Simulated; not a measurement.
A starting guess for antimony-doped silicon, modelled by a diamond-type silicon supercell with one Si atom replaced by Sb (SbSi31):

```yaml
crystal:
  lattice:
    - [-5.47000, 5.47000, 5.47000]
    - [5.47000, -5.47000, 5.47000]
    - [5.47000, 5.47000, -5.47000]
  atoms:
    - { symbol: Sb, position: [0.00000, 0.00000, 0.00000] }
    - { symbol: Si, position: [0.50000, 0.50000, 0.00000] }
    - { symbol: Si, position: [0.50000, 0.00000, 0.50000] }
    - { symbol: Si, position: [0.00000, 0.50000, 0.50000] }
    - { symbol: Si, position: [0.25000, 0.00000, 0.50000] }
    - { symbol: Si, position: [0.75000, 0.50000, 0.50000] }
    - { symbol: Si, position: [0.75000, 0.00000, 0.00000] }
    - { symbol: Si, position: [0.25000, 0.50000, 0.00000] }
    - { symbol: Si, position: [0.00000, 0.75000, 0.25000] }
    - { symbol: Si, position: [0.50000, 0.25000, 0.25000] }
    - { symbol: Si, position: [0.50000, 0.75000, 0.75000] }
    - { symbol: Si, position: [0.00000, 0.25000, 0.75000] }
    - { symbol: Si, position: [0.25000, 0.25000, 0.25000] }
    - { symbol: Si, position: [0.75000, 0.75000, 0.25000] }
    - { symbol: Si, position: [0.75000, 0.25000, 0.75000] }
    - { symbol: Si, position: [0.25000, 0.75000, 0.75000] }
    - { symbol: Si, position: [0.75000, 0.00000, 0.25000] }
    - { symbol: Si, position: [0.25000, 0.50000, 0.25000] }
    - { symbol: Si, position: [0.25000, 0.00000, 0.75000] }
    - { symbol: Si, position: [0.75000, 0.50000, 0.75000] }
    - { symbol: Si, position: [0.50000, 0.50000, 0.75000] }
    - { symbol: Si, position: [0.00000, 0.00000, 0.75000] }
    - { symbol: Si, position: [0.00000, 0.50000, 0.25000] }
    - { symbol: Si, position: [0.50000, 0.00000, 0.25000] }
    - { symbol: Si, position: [0.25000, 0.25000, 0.50000] }
    - { symbol: Si, position: [0.75000, 0.75000, 0.50000] }
    - { symbol: Si, position: [0.75000, 0.25000, 0.00000] }
    - { symbol: Si, position: [0.25000, 0.75000, 0.00000] }
    - { symbol: Si, position: [0.00000, 0.25000, 0.50000] }
    - { symbol: Si, position: [0.50000, 0.75000, 0.50000] }
    - { symbol: Si, position: [0.50000, 0.25000, 0.00000] }
    - { symbol: Si, position: [0.00000, 0.75000, 0.00000] }
```

Question: What pressure and largest force component does plane-wave PAW PBE find here?

Answer: 1.9 GPa and 1.68 eV/Å.

Question: Cell and atoms are relaxed under the start's symmetry. What changes?

Answer: The volume grows by 1.5 % and the energy changes by -36 meV/atom; space group I-43m. Structure at the end of this first relaxation, on a 5×5×5 k-mesh:
```yaml
crystal:
  lattice:
    - [-5.49728, 5.49728, 5.49728]
    - [5.49728, -5.49728, 5.49728]
    - [5.49728, 5.49728, -5.49728]
  atoms:
    - { symbol: Sb, position: [0.00000, 0.00000, 0.00000] }
    - { symbol: Si, position: [0.50000, 0.50000, 0.00000] }
    - { symbol: Si, position: [0.50000, 0.00000, 0.50000] }
    - { symbol: Si, position: [0.00000, 0.50000, 0.50000] }
    - { symbol: Si, position: [0.25130, 0.00000, 0.49912] }
    - { symbol: Si, position: [0.75217, 0.50088, 0.50088] }
    - { symbol: Si, position: [0.72777, 0.00000, 0.00000] }
    - { symbol: Si, position: [0.25130, 0.49912, 0.00000] }
    - { symbol: Si, position: [0.00000, 0.74850, 0.25390] }
    - { symbol: Si, position: [0.50539, 0.25150, 0.25150] }
    - { symbol: Si, position: [0.49461, 0.74610, 0.74610] }
    - { symbol: Si, position: [0.00000, 0.25390, 0.74850] }
    - { symbol: Si, position: [0.27223, 0.27223, 0.27223] }
    - { symbol: Si, position: [0.74870, 0.74870, 0.24783] }
    - { symbol: Si, position: [0.74870, 0.24783, 0.74870] }
    - { symbol: Si, position: [0.24783, 0.74870, 0.74870] }
    - { symbol: Si, position: [0.74850, 0.00000, 0.25390] }
    - { symbol: Si, position: [0.25150, 0.50539, 0.25150] }
    - { symbol: Si, position: [0.25390, 0.00000, 0.74850] }
    - { symbol: Si, position: [0.74610, 0.49461, 0.74610] }
    - { symbol: Si, position: [0.50088, 0.50088, 0.75217] }
    - { symbol: Si, position: [0.00000, 0.00000, 0.72777] }
    - { symbol: Si, position: [0.00000, 0.49912, 0.25130] }
    - { symbol: Si, position: [0.49912, 0.00000, 0.25130] }
    - { symbol: Si, position: [0.25150, 0.25150, 0.50539] }
    - { symbol: Si, position: [0.74610, 0.74610, 0.49461] }
    - { symbol: Si, position: [0.74850, 0.25390, 0.00000] }
    - { symbol: Si, position: [0.25390, 0.74850, 0.00000] }
    - { symbol: Si, position: [0.00000, 0.25130, 0.49912] }
    - { symbol: Si, position: [0.50088, 0.75217, 0.50088] }
    - { symbol: Si, position: [0.49912, 0.25130, 0.00000] }
    - { symbol: Si, position: [0.00000, 0.72777, 0.00000] }
```

The cell is a model of substitutional doping, not an ordered compound: the Sb atom repeats in every supercell, which makes the doping far heavier than is usual in silicon devices. The cell was relaxed with PBE under the symmetry of its start; its stability against distortions is not shown here. Spin–orbit coupling is left out wherever it is not named.

Potentials: the later of the program's two PAW sets.
